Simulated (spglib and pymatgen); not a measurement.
```
CELL_PARAMETERS angstrom
      3.37789     0.00000     0.00000
      0.00000     3.37206     0.00000
     -1.55517     0.00000     5.38696
ATOMIC_POSITIONS crystal
  Na 0.66703 0.25000 0.81837
  Na 0.33297 0.75000 0.18163
  H  0.95947 0.25000 0.41906
  H  0.04053 0.75000 0.58094
  O  0.14623 0.75000 0.75947
  O  0.85377 0.25000 0.24053
```

Q: What is the symmetry of this crystal? Give space group, standard cell and sites.

A: Monoclinic, point group 2/m, Pearson symbol mP6; the primitive cell holds 6 atoms. Sites, in one of the equivalent choices of origin:

Space group P2₁/m (No. 11); a = 3.378 Å, b = 3.372 Å, c = 5.607 Å, α = 90.00°, β = 106.10°, γ = 90.00°

```
atom  site  symmetry       x       y       z
----  ----  --------  ------  ------  ------
Na      2e         m  0.3330  0.7500  0.1816
H       2e         m  0.0405  0.7500  0.5809
O       2e         m  0.8538  0.2500  0.2405
```

Structure: Materials Project mp-23940, relaxed with DFT. Analysis: spglib and pymatgen, 0.01 Å.
